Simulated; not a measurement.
# PaGe (space group Fm-3m, from a cell of ThGe)

Computed with an electronic-structure code (plane waves, PAW, 500 eV cutoff): r²SCAN, scalar-relativistic, collinear spin, Γ-centred 10×10×10 mesh, 0.05 eV Gaussian smearing. The datasets are the program's generated set soft_2.

```yaml
crystal:
  lattice:
    - [0.00000, 2.91827, 2.91827]
    - [2.91827, 0.00000, 2.91827]
    - [2.91827, 2.91827, 0.00000]
  atoms:
    - { symbol: Pa, position: [0.50000, 0.50000, 0.50000] }
    - { symbol: Ge, position: [0.00000, 0.00000, 0.00000] }
```

The start was a prototype's sites filled with these elements, not a measured cell.

Magnetic state: non-magnetic, site spin moments none.

Task: Which orbitals carry the states at the Fermi level, and how many states are there?

Result: Within 0.1 eV of it: Pa 5f 75 %, Pa 6d 21 % (shares among the projected shells). The density of states at the Fermi level is about 2.8 states/eV per cell, averaged over 0.3 eV.

Density of states (tetrahedra, averaged over 0.4 eV; states/eV per cell of 2 atoms; energy in eV from the Fermi level; projections on Löwdin-orthogonalised atomic orbitals, summed over sites):

```csv
E,total,Pa 5f up,Pa 5f down,Pa 6d up,Pa 6d down,Ge 4p
-4.45,0.0,0.0,0.0,0.0,0.0,0.0
-4.05,0.3,0.0,0.0,0.1,0.1,0.1
-3.65,0.8,0.0,0.0,0.1,0.1,0.3
-3.25,1.1,0.0,0.0,0.2,0.2,0.5
-2.85,1.2,0.1,0.1,0.2,0.2,0.5
-2.45,0.8,0.0,0.0,0.1,0.1,0.3
-2.05,2.0,0.1,0.1,0.5,0.5,0.8
-1.65,4.0,0.2,0.2,0.9,0.9,1.6
-1.25,3.9,0.3,0.3,0.8,0.8,1.5
-0.85,0.9,0.2,0.2,0.1,0.1,0.4
-0.45,1.0,0.3,0.3,0.1,0.1,0.1
-0.05,2.5,0.9,0.9,0.3,0.3,0.1
0.35,3.7,1.7,1.7,0.1,0.1,0.0
0.75,15.9,7.5,7.5,0.4,0.4,0.0
1.15,9.3,4.2,4.2,0.4,0.4,0.1
1.55,2.1,0.8,0.8,0.2,0.2,0.1
1.95,0.8,0.2,0.2,0.2,0.2,0.1
2.35,0.8,0.1,0.1,0.2,0.2,0.1
2.75,1.2,0.2,0.2,0.3,0.3,0.2
3.15,1.8,0.2,0.2,0.5,0.5,0.3
3.55,1.7,0.1,0.1,0.6,0.6,0.2
3.95,1.7,0.1,0.1,0.7,0.7,0.2
4.35,2.4,0.1,0.1,0.8,0.8,0.3
4.75,2.4,0.1,0.1,0.7,0.7,0.4
5.15,2.5,0.0,0.0,0.7,0.7,0.4
```

With 27 valence electrons in the calculation's cell and no magnetic order, the bands, two electrons each, can't all be full or empty: band theory demands a metal. (Only strong correlation, outside this picture, could make a Mott insulator of it.)

No spin–orbit coupling, a notable omission for heavy elements. The run wasn't fully tested for a lower electronic state.

Run time: the run behind this (2 atoms in its input, 2 SCF iterations) took 52 s on 2 threads of Arm Neoverse N1. The command was `dft run input.yaml --threads 2 --pin off --max-ram 3072MiB --backend cpu --events-out ev --progress --plain --runs-dir out`. The host was shared with other jobs. The program was a development build.
